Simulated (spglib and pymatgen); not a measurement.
## SrBi3 in Pm-3m

Space group Pm-3m (No. 221); a = 5.052 Å, b = 5.052 Å, c = 5.052 Å, α = 90.00°, β = 90.00°, γ = 90.00°

```tsv
atom	site	symmetry	x	y	z
Sr	1a	m-3m	0.0000	0.0000	0.0000
Bi	3c	4/mm.m	0.0000	0.5000	0.5000
```

### Question
Expand the sites to the full conventional cell.

### Answer
4 atoms, in fractional coordinates:

```json
[
 {"atom": "Sr", "x": "0.0000", "y": "0.0000", "z": "0.0000"},
 {"atom": "Bi", "x": "0.0000", "y": "0.5000", "z": "0.5000"},
 {"atom": "Bi", "x": "0.5000", "y": "0.0000", "z": "0.5000"},
 {"atom": "Bi", "x": "0.5000", "y": "0.5000", "z": "0.0000"}
]
```

Structure: Materials Project mp-23159, relaxed with DFT. Worked out with spglib and pymatgen to 0.01 Å.
